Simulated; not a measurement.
LiVO2F2:
```yaml
crystal:
  lattice:
    - [6.22939, 0.00000, 0.00000]
    - [0.00000, 3.46446, 0.00000]
    - [-2.32920, 0.00000, 6.21925]
  atoms:
    - { symbol: Li, position: [0.31893, 0.24309, 0.79953] }
    - { symbol: Li, position: [0.68107, 0.74309, 0.20047] }
    - { symbol: V, position: [0.15139, 0.22568, 0.23354] }
    - { symbol: V, position: [0.84861, 0.72568, 0.76646] }
    - { symbol: O, position: [0.09711, 0.74412, 0.15464] }
    - { symbol: O, position: [0.90289, 0.24412, 0.84536] }
    - { symbol: O, position: [0.29707, 0.22687, 0.47851] }
    - { symbol: O, position: [0.70293, 0.72687, 0.52149] }
    - { symbol: F, position: [0.14310, 0.74910, 0.74739] }
    - { symbol: F, position: [0.85690, 0.24910, 0.25261] }
    - { symbol: F, position: [0.61547, 0.75213, 0.88532] }
    - { symbol: F, position: [0.38453, 0.25213, 0.11468] }
```

Relaxed with HSE06. Special points in fractions of this cell's reciprocal vectors: Γ (0.000, 0.000, 0.000); Z (0.000, 0.500, 0.000); D (0.000, 0.500, 0.500); B (0.000, 0.000, 0.500); A (-0.500, 0.000, 0.500); E (-0.500, 0.500, 0.500); C2 (-0.500, 0.500, 0.000); Y2 (-0.500, 0.000, 0.000).

List the band energies nearest the valence-band maximum at these points for the unnamed program at the HSE06 level (PAW).

In eV from the valence-band maximum; about four levels below and three above (degenerate sets whole), none deeper than 8.9 eV; points with the same levels are listed once.

```
k                     below                above
--  -----------------------  -------------------
Γ   -1.07 -0.75 -0.63 -0.55       3.83 3.85 5.33
Z   -0.78 -0.78 -0.51 -0.51  5.30 5.30 5.38 5.38
D   -0.78 -0.78 -0.30 -0.30  5.30 5.30 5.43 5.43
B   -1.03 -0.74 -0.62 -0.54       3.82 3.85 5.36
A   -1.16 -0.70 -0.61 -0.53       3.77 3.83 5.42
E   -0.81 -0.81 -0.41 -0.41  5.19 5.19 5.42 5.42
C2  -0.80 -0.80 -0.44 -0.44  5.20 5.20 5.53 5.53
Y2  -0.88 -0.87 -0.74 -0.54       3.76 3.84 5.42
```

Space group P2_1. The first step of the workflow began from a Materials Project structure, measured or hypothetical; the Crystallography Open Database copy checked does not list it. Its standing as an ambient phase is unchecked. The cell lies within 0.15 Å of space group P2_1/m; the HSE06 relaxation started almost at that higher symmetry and moved away from it. Symmetry was held in the HSE06 relaxation; its stability against distortions is not shown here. No spin polarisation was allowed. The hybrid was solved on a coarse mesh, the path and, where they were found, the r²SCAN edge points; its band edges are the extreme levels among these.

Potentials: the later of the program's two PAW sets.
